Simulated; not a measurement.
TiPbO$_{3}$ (cubic perovskite, Pm-3m) under volume change, plane-wave PAW PBE, scaled uniformly.

| V (Å³/atom) | E − E(relaxed) (meV/atom) | P (GPa) |
|---|---|---|
| 11.358 | 64.7 | 20.13 |
| 11.733 | ___ | ___ |
| 12.107 | 6.4 | 5.64 |
| 12.481 | 0.0 | -0.01 |
| 12.856 | 5.8 | -4.79 |
| 13.230 | ___ | ___ |
| 13.605 | 46.7 | -12.30 |

Q: Some entries are withheld; supply them.

A: 
- 13.230, E − E(relaxed) (meV/atom): 21.9
- 13.230, P (GPa): -8.86
- 11.733, E − E(relaxed) (meV/atom): 27.1
- 11.733, P (GPa): 12.28

Q: What does a third-order Birch–Murnaghan fit give for V₀, B₀ and B′?

A: V₀ = 12.48 Å³/atom, B₀ = 173 GPa, B′ = 4.5.

This is a known high-temperature phase of the composition, computed here at zero pressure and temperature. The cell was relaxed with PBE under the symmetry of its start. At this level the phase is dynamically unstable (imaginary phonons). The run is not spin-polarised. Scalar-relativistic: spin–orbit coupling is off unless named, which matters more the heavier the elements.

Potentials: the later of the program's two PAW sets.
